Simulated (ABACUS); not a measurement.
Consider a self-consistent single point of CdSe (F-43m, 8 atoms in the cell; from Materials Project mp-2691, changed as shown).

```
CELL_PARAMETERS angstrom
      6.01773     0.00000     0.00000
      0.00000     6.01773     0.00000
      0.00000     0.00000     6.01773
ATOMIC_POSITIONS crystal
  Cd 0.00000 0.00000 0.00000
  Cd 0.00000 0.50000 0.50000
  Cd 0.50000 0.00000 0.50000
  Cd 0.50000 0.50000 0.00000
  Se 0.25000 0.25000 0.25000
  Se 0.25000 0.75000 0.75000
  Se 0.75000 0.25000 0.75000
  Se 0.75000 0.75000 0.25000
```

Method: PBE, numerical atomic orbitals DZP (confined pseudo-atomic orbitals with Gaussian additions; energy shift 0.01 Ry), PseudoDojo 0.5 standard norm-conserving PBE (tails mended) pseudopotentials (ABACUS).

ABACUS settings:

- basis: DZP numerical atomic orbitals, energy shift 0.01 Ry
- KPT: Gamma 4 4 4 0 0 0
- basis_type: lcao
- dft_functional: PBE
- ecutwfc: 100 Ry
- smearing_method: fd
- smearing_sigma: 0.00367493 Ry
- potentials: PseudoDojo 0.5 standard norm-conserving PBE (tails mended)
- symmetry: 1
- symmetry_prec: 1e-05
- ks_solver: scalapack_gvx
- scf_nmax: 100
- scf_thr: 1.0e-07
- mixing_type: broyden
- mixing_beta: 0.7

Question: Estimate, at this level of theory: gap on the k-point mesh and pressure.

Answer: The run gave:

| Property | Value |
|---|---|
| Gap on the k-point mesh | 0.87 eV |
| Pressure | 4.81 GPa |

The gap is read on the k-point mesh of the run and can differ from the gap over the whole zone at this level.

For comparison: a first run was changed to give this one (lattice scaled by 0.98), and from it to this one the free energy rises by 29.5 meV/atom, the pressure goes from 0.93 to 4.81 GPa and the gap on the mesh goes from 0.696 to 0.865 eV.

The atom-centred basis is finite, which shifts total energies, pressures and gaps against plane waves. The structure comes from a collection of computed structures, made at another level of theory; the collection holds predicted forms beside known ones.

Cost on one core: around 18 core-seconds (rough).

The atomic orbitals were generated for these runs; they are not ABACUS's published sets and were checked against plane waves on a few crystals only.

“Tails mended”: in these copies of the files the far tail of each local potential was reset to the Coulomb form.
